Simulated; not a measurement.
A run. Input:

Input:
```yaml
crystal:
  lattice:
    - [0.0, 2.0579694857, 2.0579694857]
    - [2.0579694857, 0.0, 2.0579694857]
    - [2.0579694857, 2.0579694857, 0.0]
  atoms:
    - { symbol: V, position: [0.5, 0.5, 0.5] }
    - { symbol: N, position: [0.0, 0.0, 0.0] }
kpoints:
  mp_grid: { grid: [17, 17, 17] }
basis: { xc_grid: 2 }
hamiltonian:
  xc: pbe
  pseudopotentials: { kind: paw }
scf:
  occupations: { method: gaussian, width: 0.05 }
relax:
  f_tol: 0.01
  max_steps: 60
  cell: { stress_tol: 0.03 }
output: { eigenvalues: true }
```

Output (shortened):

```
Pseudopotential: V, paw, valence charge 13
Pseudopotential: N, paw, valence charge 5
Functional definition: PBE
Crystal: 2 atoms, lattice volume = 17.432 Å³
Basis set: ecut = 420 eV, 331 PW (Γ), exchange–correlation on 40×40×40 points (8 copies of the dense FFT grid, shifted against one another)
Bands: 13, of which v1, the nominal top of the filled ones, is band 9 counted from 1 (8 counted from 0)
Symmetry: 48 space group operations
Space group: Fm-3m (ITA 225), of the structure as read, at distance tolerance 2.6e-5 Å
k-points: 165 of 4913
SCF iter   1: F=—  HF=-3298.351251 eV  |F-HF|=—  |Δ(HF+E_count)|=         —  Δρ=3.67e-3  dr2=4.23e-4  ethr=1.77e-3  ⟨swp⟩=4.4  Hψ=21927  notcnv=0
automatic band count: the SCF goes on with 17 bands, as 13 were too few: the levels above may hold too much charge
preconditioner: auto → none
SCF iter   2: F=—  HF=-3298.351482 eV  |F-HF|=—  |Δ(HF+E_count)|=   2.32e-4  Δρ=2.07e-3  dr2=1.52e-4  ethr=2.35e-6  ⟨swp⟩=1.3  Hψ=4314  notcnv=0  defer=77
SCF iter   3: F=—  HF=-3298.351649 eV  |F-HF|=—  |Δ(HF+E_count)|=   1.67e-4  Δρ=1.07e-4  dr2=7.85e-7  ethr=8.43e-7  ⟨swp⟩=2.2  Hψ=2922  notcnv=0  defer=77
SCF iter   4: F=—  HF=-3298.351659 eV  |F-HF|=—  |Δ(HF+E_count)|=   9.76e-6  Δρ=3.39e-5  dr2=1.26e-7  ethr=4.36e-9  ⟨swp⟩=2.0  Hψ=3650  notcnv=0  defer=77
iter 5 did not close the SCF: its close was put off for the readings that it lacked (scf_convergence_deferred on its scf_iter line)
SCF iter   5: F=-3298.351659 eV  HF=-3298.351659 eV  |F-HF|=2.28e-10  |Δ(HF+E_count)|=   3.78e-8  Δρ=2.45e-6  dr2=3.06e-10  ethr=6.98e-10  ⟨swp⟩=2.0  Hψ=3569  notcnv=0  defer=77
SCF iter   6: F=-3298.351659 eV  HF=-3298.351659 eV  |F-HF|=1.14e-11  |Δ(HF+E_count)|=  7.78e-11  Δρ=5.11e-7  dr2=1.22e-11  ethr=1.70e-12  ⟨swp⟩=3.8  Hψ=10319  notcnv=0
SCF 1 converged in 6 iterations: F = -3298.351659 eV  dr2 = 1.22e-11
relax step   1: F+E_penalty+E_count = -3298.35165911 eV  Δ(F+E_penalty+E_count) = +0.000e0 eV  max|allowed force component| = 0.0 eV/Å  Δτ_max = 0.0000 Å  P = +0.137 GPa  Ω = 17.432 Å³  (6 SCF iters, dr2 threshold 1.00e-7 eV, accepted)
Crystal: 2 atoms, lattice volume = 17.437 Å³
Bands: 17, of which v1, the nominal top of the filled ones, is band 9 counted from 1 (8 counted from 0)
iter 1 solved again at ethr=5.96e-9 eV; its pass at ethr=3.10e-3 eV (dr2=1.07e-6 eV) is discarded
SCF iter   1: F=—  HF=-3298.351631 eV  |F-HF|=—  |Δ(HF+E_count)|=         —  Δρ=7.53e-5  dr2=1.08e-6  ethr=5.96e-9  ⟨swp⟩=1.0  Hψ=12543  notcnv=0
preconditioner: auto → none
SCF iter   2: F=—  HF=-3298.351643 eV  |F-HF|=—  |Δ(HF+E_count)|=   1.23e-5  Δρ=3.45e-5  dr2=2.41e-7  ethr=5.96e-9  ⟨swp⟩=1.0  Hψ=2805  notcnv=0
iter 3 did not close the SCF: its close was put off for the readings that it lacked (scf_convergence_deferred on its scf_iter line)
SCF iter   3: F=-3298.351643 eV  HF=-3298.351643 eV  |F-HF|=1.14e-9  |Δ(HF+E_count)|=   3.89e-8  Δρ=3.18e-6  dr2=1.69e-9  ethr=1.34e-9  ⟨swp⟩=1.0  Hψ=2805  notcnv=0
iter 4 did not close the SCF: its close was put off for the readings that it lacked (scf_convergence_deferred on its scf_iter line)
SCF iter   4: F=-3298.351643 eV  HF=-3298.351643 eV  |F-HF|=1.32e-11  |Δ(HF+E_count)|=  2.65e-10  Δρ=7.05e-7  dr2=4.76e-11  ethr=9.37e-12  ⟨swp⟩=2.2  Hψ=3575  notcnv=0
iter 5 did not close the SCF: its close was put off for the readings that it lacked (scf_convergence_deferred on its scf_iter line)
SCF iter   5: F=-3298.351643 eV  HF=-3298.351643 eV  |F-HF|=0.00e0  |Δ(HF+E_count)|=  5.91e-12  Δρ=7.28e-8  dr2=6.72e-13  ethr=1.00e-12  ⟨swp⟩=1.0  Hψ=2805  notcnv=0
SCF iter   6: F=-3298.351643 eV  HF=-3298.351643 eV  |F-HF|=9.09e-13  |Δ(HF+E_count)|=    0.00e0  Δρ=9.76e-9  dr2=7.54e-15  ethr=1.00e-12  ⟨swp⟩=1.0  Hψ=6270  notcnv=0
SCF 2 converged in 6 iterations: F = -3298.351643 eV  dr2 = 7.54e-15
relax step   2: F+E_penalty+E_count = -3298.35164304 eV  Δ(F+E_penalty+E_count) = +1.607e-5 eV  max|allowed force component| = 0.0 eV/Å  Δτ_max = 0.0000 Å  P = +0.045 GPa  Ω = 17.437 Å³  energy of the carried Pulay correction = -1.893e-5 eV  (6 SCF iters, dr2 …
Crystal: 2 atoms, lattice volume = 17.439 Å³
iter 1 solved again at ethr=1.50e-9 eV; its pass at ethr=3.10e-3 eV (dr2=2.70e-7 eV) is discarded
SCF iter   1: F=—  HF=-3298.351622 eV  |F-HF|=—  |Δ(HF+E_count)|=         —  Δρ=3.78e-5  dr2=2.71e-7  ethr=1.50e-9  ⟨swp⟩=1.0  Hψ=12542  notcnv=0
preconditioner: auto → none
SCF iter   2: F=—  HF=-3298.351634 eV  |F-HF|=—  |Δ(HF+E_count)|=   1.24e-5  Δρ=1.66e-5  dr2=5.60e-8  ethr=1.50e-9  ⟨swp⟩=1.0  Hψ=2805  notcnv=0
iter 3 did not close the SCF: its close was put off for the readings that it lacked (scf_convergence_deferred on its scf_iter line)
SCF iter   3: F=-3298.351634 eV  HF=-3298.351634 eV  |F-HF|=5.20e-10  |Δ(HF+E_count)|=   8.87e-9  Δρ=1.90e-6  dr2=6.94e-10  ethr=3.11e-10  ⟨swp⟩=1.0  Hψ=2805  notcnv=0
iter 4 did not close the SCF: its close was put off for the readings that it lacked (scf_convergence_deferred on its scf_iter line)
SCF iter   4: F=-3298.351634 eV  HF=-3298.351634 eV  |F-HF|=1.82e-12  |Δ(HF+E_count)|=  9.96e-11  Δρ=3.69e-7  dr2=1.33e-11  ethr=3.85e-12  ⟨swp⟩=1.2  Hψ=2928  notcnv=0
iter 5 did not close the SCF: its close was put off for the readings that it lacked (scf_convergence_deferred on its scf_iter line)
SCF iter   5: F=-3298.351634 eV  HF=-3298.351634 eV  |F-HF|=0.00e0  |Δ(HF+E_count)|=  3.64e-12  Δρ=5.43e-8  dr2=4.31e-13  ethr=1.00e-12  ⟨swp⟩=1.0  Hψ=2805  notcnv=0
iter 6 did not close the SCF: its close was put off for the readings that it lacked (scf_convergence_deferred on its scf_iter line)
SCF iter   6: F=-3298.351634 eV  HF=-3298.351634 eV  |F-HF|=9.09e-13  |Δ(HF+E_count)|=  9.09e-13  Δρ=5.87e-9  dr2=1.89e-15  ethr=1.00e-12  ⟨swp⟩=1.0  Hψ=2805  notcnv=0
SCF iter   7: F=-3298.351634 eV  HF=-3298.351634 eV  |F-HF|=4.55e-13  |Δ(HF+E_count)|=  9.09e-13  Δρ=5.03e-10  dr2=3.33e-17  ethr=1.00e-12  ⟨swp⟩=1.0  Hψ=6270  notcnv=0
SCF 3 converged in 7 iterations: F = -3298.351634 eV  dr2 = 3.33e-17
relax step   3: F+E_penalty+E_count = -3298.35163408 eV  Δ(F+E_penalty+E_count) = +8.959e-6 eV  max|allowed force component| = 0.0 eV/Å  Δτ_max = 0.0000 Å  P = +0.000 GPa  Ω = 17.439 Å³  energy of the carried Pulay correction = -2.823e-5 eV  (7 SCF iters, accepted)
Crystal: 2 atoms, lattice volume = 17.439 Å³
iter 1 solved again at ethr=2.90e-10 eV; its pass at ethr=3.10e-3 eV (dr2=5.22e-8 eV) is discarded
SCF iter   1: F=—  HF=-3298.351631 eV  |F-HF|=—  |Δ(HF+E_count)|=         —  Δρ=1.96e-6  dr2=4.10e-10  ethr=2.90e-10  ⟨swp⟩=3.0  Hψ=19557  notcnv=0
preconditioner: auto → none
SCF iter   2: F=—  HF=-3298.351644 eV  |F-HF|=—  |Δ(HF+E_count)|=   1.24e-5  Δρ=1.22e-6  dr2=1.44e-10  ethr=2.28e-12  ⟨swp⟩=2.0  Hψ=4339  notcnv=0
SCF iter   3: F=—  HF=-3298.351644 eV  |F-HF|=—  |Δ(HF+E_count)|=  1.00e-11  Δρ=8.33e-7  dr2=6.61e-11  ethr=1.00e-12  ⟨swp⟩=1.0  Hψ=2805  notcnv=0
iter 4 did not close the SCF: its close was put off for the readings that it lacked (scf_convergence_deferred on its scf_iter line)
SCF iter   4: F=-3298.351644 eV  HF=-3298.351644 eV  |F-HF|=0.00e0  |Δ(HF+E_count)|=  1.64e-11  Δρ=1.50e-7  dr2=2.21e-12  ethr=1.00e-12  ⟨swp⟩=1.0  Hψ=2805  notcnv=0
iter 5 did not close the SCF: its close was put off for the readings that it lacked (scf_convergence_deferred on its scf_iter line)
SCF iter   5: F=-3298.351644 eV  HF=-3298.351644 eV  |F-HF|=9.09e-13  |Δ(HF+E_count)|=  1.36e-12  Δρ=1.92e-8  dr2=5.24e-14  ethr=1.00e-12  ⟨swp⟩=1.0  Hψ=2805  notcnv=0
iter 6 did not close the SCF: its close was put off for the readings that it lacked (scf_convergence_deferred on its scf_iter line)
SCF iter   6: F=-3298.351644 eV  HF=-3298.351644 eV  |F-HF|=1.36e-12  |Δ(HF+E_count)|=  9.09e-13  Δρ=1.12e-8  dr2=1.69e-14  ethr=1.00e-12  ⟨swp⟩=1.0  Hψ=2805  notcnv=0
iter 7 did not close the SCF: its close was put off for the readings that it lacked (scf_convergence_deferred on its scf_iter line)
SCF iter   7: F=-3298.351644 eV  HF=-3298.351644 eV  |F-HF|=4.55e-13  |Δ(HF+E_count)|=  4.55e-13  Δρ=5.17e-9  dr2=3.32e-15  ethr=1.00e-12  ⟨swp⟩=1.0  Hψ=2805  notcnv=0
SCF iter   8: F=-3298.351644 eV  HF=-3298.351644 eV  |F-HF|=0.00e0  |Δ(HF+E_count)|=    0.00e0  Δρ=3.12e-9  dr2=1.20e-15  ethr=1.00e-12  ⟨swp⟩=1.0  Hψ=6270  notcnv=0
SCF 4 converged in 8 iterations: F = -3298.351644 eV  dr2 = 1.20e-15
relax step   4: F+E_penalty+E_count = -3298.35164372 eV  Δ(F+E_penalty+E_count) = -9.646e-6 eV  max|allowed force component| = 0.0 eV/Å  Δτ_max = 0.0000 Å  P = +0.003 GPa  Ω = 17.439 Å³  stress off target by 2.59e-3 GPa  SCF on the basis re-selected at this …
basis re-selected at this cell: Δ(F+E_penalty+E_count) = -9.646e-6 eV, ΔP = +0.003 GPa vs the last step
the relaxation is at rest under the 48 symmetry operations that the run kept from its start: a minimum is not shown …
SCF converged after 8 iterations
Stability not checked: this state was not tested for a lower state beside it, because too few of the mixer's solves of this state at the end of the SCF gave a …
Free energy (F): -3298.351644 eV
Harris-Foulkes:  -3298.351644 eV  (|F-HF|=0.00e0)
Internal energy: -3298.349014 eV  (E = F + TS)
E sigma→0 (E₀):  -3298.350329 eV
Entropy (-TS):   -0.002630 eV (-1.315 meV/atom)
Fermi energy:    18.527225 eV
--- Per-component energies (eV) ---
  E_band       = -102.029822
  E_kinetic    = 469.760939
  E_local      = -953.006779  (includes V_loc(G=0)·N_el)
  E_nonlocal   = -1.545879
  E_hartree    = 421.037651
  E_xc         = -191.769768
  E_vxc        = -243.535468  (∫ρ·V_xc dr)
  E_paw        = -1239.377586  (= ΣΔE_a)
  E_vpaw       = -215.778280  (= ΣTr[D̂ρ^β])
  E_aug_tail   = 0.000343  (compensation charges beyond the density's cutoff)
  E_ewald      = -1803.447935
  E_smearing   = -0.002630  (= −TS)
  E_closure    =  0.000000  (closes the sum)
  Σ components = -3298.351644   (vs F -3298.351644, Δ=0.00e0)
  [band-id]    e_kinetic+e_local+e_nonlocal+2·e_hartree+e_vxc+e_vpaw+e_augmentation_tail = -102.029822   (vs E_band -102.029822, Δ=-4.17e-7)
--- Forces (eV/Å), atoms counted from 1 ---
  atom   1  V      0.00000000     0.00000000     0.00000000
  atom   2  N      0.00000000     0.00000000     0.00000000
  max |Σ_I F_I| component: 0.0 eV/Å
--- Stress (GPa, compression-positive) ---
        0.002595       0.000000       0.000000
        0.000000       0.002595       0.000000
        0.000000       0.000000       0.002595
  P = ⅓ Tr σ = 0.0026 GPa (0.026 kbar)
--- Band table (eV; the first three rows and the last of 165) ---
  k-point 0: bands = ["-46.8695", "-20.5002", "-20.5002", "-20.5002", "0.5426", "16.3094", "16.3094", "16.3094", "17.0004", "17.0004", "17.0004", "18.0754", "18.0754", "24.5265", "32.5895", "38.3113", "38.3113"]
  k-point 1: bands = ["-46.8670", "-20.5177", "-20.5018", "-20.5018", "0.6138", "15.7617", "15.8744", "15.8744", "17.1257", "17.1257", "17.3478", "18.4925", "18.4925", "24.7139", "32.5678", "38.2384", "38.2384"]
  k-point 2: bands = ["-46.8598", "-20.5676", "-20.5063", "-20.5063", "0.8223", "14.8193", "15.1438", "15.1438", "17.3282", "17.3282", "17.7587", "19.3331", "19.3331", "25.2032", "32.4289", "37.9684", "37.9684"]
  k-point 164: bands = ["-46.7707", "-20.8130", "-20.7831", "-20.6714", "2.7950", "12.0917", "12.3756", "12.6535", "18.4932", "18.8346", "19.7738", "20.7387", "21.4845", "30.6252", "30.8272", "31.7264", "35.5663"]
--- Relaxed structure (3 steps of the walk, 3 accepted, 1 SCFs on fresh bases) ---
  F+E_penalty+E_count = -3298.35164372 eV   max|allowed force component| = 0.0 eV/Å   (the final SCF, on the basis selected at the relaxed cell)
  cell:  # Å, volume = 17.4395 Å³
    - [0.0, 2.0582636193505306, 2.0582636193505306]
    - [2.0582636193505306, 0.0, 2.0582636193505306]
    - [2.0582636193505306, 2.0582636193505306, 0.0]
  atoms:
    - { symbol: V, position: [0.49999999999999994, 0.49999999999999994, 0.49999999999999994] }
    - { symbol: N, position: [0.0, 0.0, 0.0] }
```

Cost: about 12 core-seconds (a rough figure) on shared cores.

The cell was relaxed with PBE under the symmetry of its start. The run is not spin-polarised.

Potentials: the later of the program's two PAW sets.

The program is a plane-wave DFT code.
